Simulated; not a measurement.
**Acoustic Bragg mirrors: impedance contrast**

Candidates compared on computed values. An acoustic mirror alternates quarter-wave layers of high and low impedance; the larger the ratio, the fewer layers.

AlN serves as the reference. Each row is paired with the reference. Frequency 6 GHz, 2 pairs, polycrystalline averages.

Data:

Where the numbers come from: density: PBE, relaxed cell; longitudinal speed: PBE, elastic tensor, Hill average.

The figures follow from the printed values by these rules: Z = ρ v_l; layer = v_l/4f; ratio = larger Z over smaller Z; isolation ≈ 20 × 2 × log₁₀(ratio), up to a constant set by the substrate.

| crystal | density (g/cm³) | v_l (km/s) | impedance (MRayl) | quarter wave (nm) | impedance ratio | isolation (dB) |
|---|---|---|---|---|---|---|
| AlN (wurtzite), reference | 3.20 | 10.52 | 33.66 | 438 | 1.000 | 0 |
| 6H-ZnO | 5.49 | 5.79 | 31.79 | 241 | 1.059 | 1 |
| CaF2 (fluorite) | 3.10 | 6.43 | 19.93 | 268 | 1.689 | 9 |
| 4H-CdSe | 5.34 | 3.48 | 18.58 | 145 | 1.812 | 10 |
| Li2O (anti-fluorite) | 2.00 | 9.21 | 18.42 | 384 | 1.827 | 10 |
| Sn (diamond) | 5.35 | 3.41 | 18.24 | 142 | 1.845 | 11 |
| LiF (rock salt) | 2.56 | 7.10 | 18.18 | 296 | 1.851 | 11 |
| LiI (rock salt) | 4.08 | 2.98 | 12.16 | 124 | 2.768 | 18 |
| LiCl (rock salt) | 2.06 | 5.34 | 11.00 | 223 | 3.060 | 19 |
| fcc Ir | 22.02 | 5.40 | 118.91 | 225 | 3.533 | 22 |
| LiH (rock salt) | 0.82 | 10.66 | 8.74 | 444 | 3.851 | 23 |

Started from generated or typed cells, with no claim that the phase is known: 6H-ZnO; 4H-CdSe. Runs started from generated or typed cells of the structure named: AlN; CaF2; Sn; fcc Ir. Known as low-temperature phases: Sn. Spin–orbit coupling is left out unless named.

Worked example:

Worked for Li2O:

Z = 2.00 × 9.21 = 18.42 MRayl; quarter wave: 9.21 km/s/(4 × 6 GHz) = 384 nm; impedance ratio: larger of 18.42/33.66 and its inverse = 1.827; isolation: 20 × 2 × log₁₀(1.827) = 10 dB.

Result:

By impedance ratio (highest first): LiH (3.851 ± 0.25) ≈ fcc Ir (3.533 ± 0.23), LiCl (3.060 ± 0.20), LiI (2.768 ± 0.18), LiF (1.851 ± 0.12) ≈ Sn (1.845 ± 0.12) ≈ Li2O (1.827 ± 0.12) ≈ 4H-CdSe (1.812 ± 0.12) ≈ CaF2 (1.689 ± 0.11), 6H-ZnO (1.059 ± 0.068). The ± follows from allowances picked for this note (density 4 %, longitudinal speed 5 %), carried to first order and added in quadrature, each row's own inputs moving alone; ≈ joins neighbours closer than their two ± added in quadrature. At the edge of that rule, so that a last digit could turn the call: LiH and fcc Ir.

Caveats:

Sputtered films are textured or amorphous and softer than these crystals; shear waves need a mirror of their own. Where several phases of a formula are at hand, those over 0.1 eV/atom above the lowest were not drawn (by r²SCAN where it compared them, else by the largest value; a layered or molecular lowest phase counts only with a dispersion term); other phases could lie lower still. Rows are a sample by related chemistry or structure, familiar materials first, kept where one row at least reaches a ratio of 2.5. Limits of the draw: impedance over 8 MRayl; for moduli and speeds, an anisotropy index under 2.5, no layered crystals; no unfamiliar magnets, and cubic perovskites only if shown or known to be stable. As a rule kept out of such tables: 4f compounds, open-shell compounds run without a Hubbard term, cells found unstable in the tests at hand, cells close to a higher symmetry, and runs set to a pressure or over 12 % in volume from the crystal's fullest run.
